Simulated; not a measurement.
Values for one crystal, relaxed and computed with PBEsol (plane waves, PAW); other levels are named.

| Property | Value |
|---|---|
| Volume per atom | 12.00 Å³ |
| Band gap | 2.60 eV (indirect) |
| Pressure derivative B′ | 2.4 |
| Bulk modulus (Birch–Murnaghan fit) | 105 GPa |
| Smallest direct gap on the standard path | 2.76 eV |
| Conduction-band minimum | off the standard path, at k = (0.375, -0.375, -0.359) in fractions of the reciprocal vectors |
| Valence-band maximum | off the standard path, at k = (-0.094, 0.094, 0.052) in fractions of the reciprocal vectors |

Question: Pick the material that matches.
A) WO3, P-42_1m (W on 4e, O on 4e, O on 8f)
B) Nb2O5, C2/c (Nb on 8f, O on 8f, O on 4e, O on 8f)
C) SrZrO3, P4mm (Sr on 1b, Zr on 1a, O on 1a, O on 2c)
D) CaO, rock salt

Answer: B, Nb2O5, C2/c (Nb on 8f, O on 8f, O on 4e, O on 8f)

The first step of the workflow began from a Materials Project structure, measured or hypothetical; the Crystallography Open Database files this formula in space group No. 15, but the cells were not matched. Its standing as an ambient phase is unchecked. The cell was relaxed with PBEsol under the symmetry of its start; whether a distortion lowers the energy is not shown. The run is not spin-polarised. Scalar-relativistic: spin–orbit coupling is off unless named, which matters more the heavier the elements.

Potentials: the later of the program's two PAW sets.
